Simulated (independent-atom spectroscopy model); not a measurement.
Calculated by the mixture rule from the Elam, Ravel and Sieber tables (narrow beam). Densities come from database cells, mostly DFT-relaxed, and some compounds are hypothetical. Photon energy 40 keV.

Q: Which material comes closest to a target of 0.040 for narrow-beam half-value layer (mm)?
A. Hf₃ZnN (12.613 g/cm³)
B. LaB₄Os₄ (13.326 g/cm³)
C. Dy₆GaCo₂ (8.785 g/cm³)
D. CeNiSnH (7.869 g/cm³)
E. TiBe₁₂ (2.32 g/cm³)

A: B. The values are LaB₄Os₄ 0.0398; Hf₃ZnN 0.0602; CeNiSnH 0.0848; Dy₆GaCo₂ 0.111; TiBe₁₂ 3.77.
